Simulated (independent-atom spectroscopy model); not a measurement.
**X-ray reflectivity of In / MgO**

Calculated: specular X-ray reflectivity by Parratt recursion with Névot-Croce roughness and Henke factors; no beam divergence or background; θ is the grazing angle of incidence, not 2θ. Photon energy 8047.8 eV; layers from the top.

```csv
layer,density (g/cm³),thickness (nm),roughness of its top (nm)
In,6.23,35.9,0.58
MgO,3.58,substrate,0.94
```

(θ (°), log₁₀ R): (0.080, -0.02), (0.110, -0.03), (0.140, -0.04), (0.170, -0.05), (0.200, -0.07), (0.230, -0.08), (0.260, -0.11), (0.290, -0.15), (0.320, -0.25), (0.350, -0.61), (0.380, -0.84), (0.410, -1.27), (0.440, -1.33), (0.470, -1.47), (0.500, -1.88), (0.530, -1.79), (0.560, -1.87), (0.590, -2.26), (0.620, -2.24), (0.650, -2.18), (0.680, -2.45), (0.710, -2.69), (0.740, -2.53), (0.770, -2.60), (0.800, -2.92), (0.830, -2.97), (0.860, -2.85), (0.890, -2.98), (0.920, -3.27), (0.950, -3.24), (0.980, -3.15), (1.010, -3.32), (1.040, -3.57), (1.070, -3.50), (1.100, -3.45), (1.130, -3.62), (1.160, -3.83), (1.190, -3.76), (1.220, -3.73), (1.250, -3.90)

The reflectivity stays below one half from 0.35° on. Away from its ends the grid shows 7 minima deeper than 0.02 in log₁₀ R, and log₁₀ R is -3.9 at 1.25°.
